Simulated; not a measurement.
## MnB4W and its competing phases

Method: DFT PBE, scalar-relativistic, plane waves, PAW. All cells share a 420 eV cutoff and Γ-centred k meshes spaced about 0.3 Å⁻¹ or finer (0.25 for metals, 2π included). Spin is collinear in cells that carry moments; the others ran without spin or lost their moments.

The zero of energy is the elements' standard structures at the same level; no fitted shifts are applied.

Temperature and zero-point effects are left out. The k mesh leaves some 4 meV/atom of noise in the energy of each metallic cell. These runs have no spin–orbit coupling, which can matter for W. Another magnetic order may lie lower.

The competitors are the elements and 13 reference phases of this chemical system (from databases or known types, among them B2W, B4W, B5W2, BW, BW2, Mn2B, Mn3B4, MnB), relaxed at the same level; other known phases may be missing.

The candidate was reached from: a cell proposed by chemical analogy.

```cif
data_structure
_symmetry_space_group_name_H-M 'P-6m2'
_symmetry_Int_Tables_number 187
_cell_length_a 2.9881
_cell_length_b 2.9881
_cell_length_c 13.2180
_cell_angle_alpha 90.000
_cell_angle_beta 90.000
_cell_angle_gamma 120.000
_cell_volume 102.21
loop_
_atom_site_label
_atom_site_type_symbol
_atom_site_symmetry_multiplicity
_atom_site_Wyckoff_symbol
_atom_site_fract_x
_atom_site_fract_y
_atom_site_fract_z
_atom_site_occupancy
Mn1 Mn 2 g 0.00000 0.00000 0.89896 1
B1 B 2 h 0.33333 0.66667 0.20976 1
B2 B 2 g 0.00000 0.00000 0.25784 1
B3 B 1 f 0.66667 0.33333 0.50000 1
B4 B 1 b 0.00000 0.00000 0.50000 1
B5 B 1 e 0.66667 0.33333 0.00000 1
B6 B 1 c 0.33333 0.66667 0.00000 1
W1 W 2 h 0.33333 0.66667 0.37665 1
```

Question: Is it stable, and against what?

Answer: Not stable. Its formation energy is -0.327 eV/atom. The lowest competing mixture at this composition is this:

```tsv
phase	space group	source	share of atoms	ΔE_f (eV/atom)
MnB	Pnma (No. 62)	COD	0.2222	-0.489
MnB4	Pnnm (No. 58)	Materials Project	0.2778	-0.281
B2W	P6_3/mmc (No. 194)	Materials Project	0.5000	-0.338
```

The mixture lies at -0.356 eV/atom, and the candidate lies 29 meV/atom above it. The candidate matches no cell in the subsets of the Crystallography Open Database and the Materials Project at hand. Such a margin is small enough for a metastable phase. Phonons aren't part of this comparison. It holds B–B nets (shortest 1.73 Å). It carries opposed moments near 1.3 μB on the magnetic atoms; signs in the order of the file + − 0 0 0 0 0 0 0 0 0 0.
